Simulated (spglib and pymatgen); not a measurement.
```cif
data_SSeTi
_chemical_formula_sum 'Ti1 Se1 S1'
_space_group_name_H-M_alt 'P3m1'
_space_group_IT_number 156
_space_group_name_Hall 'P 3 -2"'
_cell_length_a 3.48827
_cell_length_b 3.48827
_cell_length_c 6.18189
_cell_angle_alpha 90.000
_cell_angle_beta 90.000
_cell_angle_gamma 120.000
loop_
_atom_site_label
_atom_site_type_symbol
_atom_site_symmetry_multiplicity
_atom_site_Wyckoff_symbol
_atom_site_fract_x
_atom_site_fract_y
_atom_site_fract_z
_atom_site_occupancy
Ti1 Ti 1 b 0.33333 0.66667 0.98598 1
Se1 Se 1 c 0.66667 0.33333 0.24321 1
S1 S 1 a 0.00000 0.00000 0.77081 1
```

Q: How many optical modes are there at Γ, of which symmetry, and which show in IR and Raman spectra?

A: Point group 3m, 3 atoms in the primitive cell, 9 modes. Γ = 3A1 + 3E. Acoustic: A1 + E. IR active: 2A1 + 2E. Raman active: 2A1 + 2E. Silent: none. (Labels as in phonopy's character tables, standard setting.)

The structure is the DFT-relaxed one (GGA, GGA+U or r2SCAN) of Materials Project entry mp-1216698. Worked out with spglib and pymatgen to 0.01 Å.
